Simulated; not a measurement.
Given:

ZnInGaO₄:
Space group R3m, hexagonal axes (No. 160); a = b = 3.3105 Å, c = 25.7662 Å, α = β = 90.00°, γ = 120.00°

```csv
atom,site,symmetry,x,y,z
In,3a,3m,0.0000,0.0000,0.0031
Ga,3a,3m,0.0000,0.0000,0.7871
Zn,3a,3m,0.0000,0.0000,0.2187
O,3a,3m,0.0000,0.0000,0.8635
O,3a,3m,0.0000,0.0000,0.1210
O,3a,3m,0.0000,0.0000,0.7114
O,3a,3m,0.0000,0.0000,0.2952
```
(The calculation used a cell of 7 atoms; values per cell refer to that cell.)

This is the r²SCAN-relaxed structure.

All from the unnamed program at the r²SCAN level (PAW), unless another level is named. Give the Bader charges.

In +1.96, Ga +1.98, Zn +1.31, O -1.34 to -1.30 e.

Symmetry was held in the r²SCAN relaxation.

Potentials: the later of the program's two PAW sets.
